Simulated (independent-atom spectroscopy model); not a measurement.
**X-ray reflectivity of V / SiO₂**

Simulated: specular X-ray reflectivity by Parratt recursion with Névot-Croce roughness and Henke factors; no beam divergence or background; θ is the grazing angle of incidence, not 2θ. Photon energy 8047.8 eV; layers from the top.

```tsv
layer	density (g/cm³)	thickness (nm)	roughness of its top (nm)
V	5.9	23.9	0.14
SiO₂	2.2	substrate	0.68
```

(θ (°), log₁₀ R): (0.090, -0.02), (0.130, -0.03), (0.170, -0.05), (0.210, -0.07), (0.250, -0.09), (0.290, -0.14), (0.330, -0.28), (0.370, -0.90), (0.410, -1.06), (0.450, -1.19), (0.490, -1.93), (0.530, -1.80), (0.570, -1.67), (0.610, -2.03), (0.650, -2.65), (0.690, -2.28), (0.730, -2.18), (0.770, -2.50), (0.810, -3.06), (0.850, -2.76), (0.890, -2.59), (0.930, -2.79), (0.970, -3.28), (1.010, -3.22), (1.050, -2.96), (1.090, -3.03), (1.130, -3.39), (1.170, -3.62), (1.210, -3.34), (1.250, -3.28), (1.290, -3.49), (1.330, -3.82), (1.370, -3.71), (1.410, -3.55), (1.450, -3.63), (1.490, -3.90), (1.530, -4.01), (1.570, -3.85), (1.610, -3.81), (1.650, -3.97)

The reflectivity stays below one half from 0.37° on. Away from its ends the grid shows 7 minima deeper than 0.02 in log₁₀ R, and log₁₀ R is -4.0 at 1.65°.
